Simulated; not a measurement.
# Heat capacity near absolute zero

Candidates compared on computed values. A cold calorimeter or bolometer resolves small energies when its absorber holds little heat, and in an insulator that falls as (T/Θ)³.

The reference row is Si. A cube of 10 mm edge at 1 K; all rows have a gap at this level.

**Data**

Where the numbers come from: Debye temperature: PBEsol, elastic tensor, Hill average; volume per atom, density: PBEsol, relaxed cell.

Model: C per volume = 1944 J/(K·mol)(T/Θ)³/(0.6022 V) = 3228 (T/Θ)³/V; thermodynamic noise = √(k_B T² C_total); relative noise = noise/noise_ref.

| crystal | Debye temperature (K) | V (Å³/atom) | density (g/cm³) | C (J/K per cm³) | noise (eV) | noise (relative) |
|---|---|---|---|---|---|---|
| ZnF2 (rutile) | 399 | 11.60 | 4.93 | 4.381e-6 | 48550 | 2.6 |
| α-quartz SiO2 | 542 | 12.82 | 2.59 | 1.581e-6 | 29160 | 1.54 |
| Nb2O5 (C2/c, mS28) | 489 | 12.00 | 5.25 | 2.301e-6 | 35180 | 1.86 |
| HfSiO4 (I4₁/amd) | 593 | 10.77 | 6.95 | 1.437e-6 | 27800 | 1.47 |
| MgF2 (rutile) | 599 | 10.98 | 3.14 | 1.368e-6 | 27130 | 1.44 |
| La2O3 (P-3m1) | 337 | 15.96 | 6.78 | 5.285e-6 | 53320 | 2.8 |
| polar orthorhombic HfO2 (Pca2₁) | 490 | 11.02 | 10.57 | 2.490e-6 | 36600 | 1.94 |
| Si (diamond type), reference | 624 | 20.05 | 2.33 | 6.626e-7 | 18880 | 1.00 |
| MgH2 (rutile) | 726 | 10.05 | 1.45 | 8.394e-7 | 21250 | 1.13 |
| ZrO2 (Pnma, oP12) | 558 | 11.77 | 5.79 | 1.579e-6 | 29140 | 1.54 |
| Si2N2O (Cmc2₁, oS20) | 830 | 11.97 | 2.78 | 4.716e-7 | 15930 | 0.84 |

Runs started from generated or typed cells of the structure named: La2O3; Si. Not checked to be the ambient phase: Si2N2O (Cmc2₁, oS20). No claim is made that these are known or stable phases: Nb2O5 (C2/c, mS28); ZrO2 (Pnma, oP12). Over 15 meV/atom above the lowest phase of their formula at hand: polar orthorhombic HfO2 (21 meV/atom, r²SCAN), ZrO2 (Pnma, oP12) (27 meV/atom, r²SCAN). Spin–orbit coupling is left out unless named.

**Worked example**

Worked for MgH2:

C = 3228 × (1/726)³/10.05 = 8.394e-7 J/K per cm³; noise: 1 × √(1.3806×10⁻²³ × 8.394e-7 × 1.00)/1.602×10⁻¹⁹ = 21250 eV; relative noise: 21250/18880 = 1.13.

**Result**

Ranking by relative noise, lowest first: Si2N2O (Cmc2₁, oS20) (0.84 ± 0.051), Si (1.00 ± 0.060), MgH2 (1.13 ± 0.068), MgF2 (1.44 ± 0.087) ≈ HfSiO4 (1.47 ± 0.089) ≈ α-quartz SiO2 (1.54 ± 0.093) ≈ ZrO2 (Pnma, oP12) (1.54 ± 0.093), Nb2O5 (C2/c, mS28) (1.86 ± 0.11) ≈ polar orthorhombic HfO2 (1.94 ± 0.12), ZnF2 (2.6 ± 0.15) ≈ La2O3 (2.8 ± 0.17). The ± follows from allowances picked for this note (Debye temperature 4 %, volume per atom 1 %), carried to first order and added in quadrature, each row's own inputs moving alone; ≈ joins neighbours closer than their two ± added in quadrature. On this figure 1 of 10 candidates do clearly better than the reference.

The usual expectation is that Debye temperature falls with density (dense absorbers stop radiation well, but heavy atoms slow sound and lower Θ). These rows show that weakly (rank correlation −0.59 over 11 rows).

**Caveats**

Θ comes from averaged elastic constants. Free carriers, two-level defects, nuclear spins and metal films add heat capacity that the Debye law lacks. Where several phases of a formula are at hand, those over 0.1 eV/atom above the lowest were not drawn (by r²SCAN where it compared them, else by the largest value; a layered or molecular lowest phase counts only with a dispersion term); other phases could lie lower still. Values belong to the structures named, which need not be the stable ones; other polymorphs differ. Rows were sampled with a lean to familiar crystals, related or not, whatever their agreement with measurement; tables with many equal figures were not kept. Limits of the draw: gap over 1 eV but for Si, Ge and GaAs, no magnets; for moduli and speeds, an anisotropy index under 2.5, no layered crystals; no unfamiliar magnets, and cubic perovskites only if shown or known to be stable. As a rule kept out of such tables: 4f compounds, open-shell compounds run without a Hubbard term, cells found unstable in the tests at hand, cells close to a higher symmetry, and runs set to a pressure or over 12 % in volume from the crystal's fullest run.
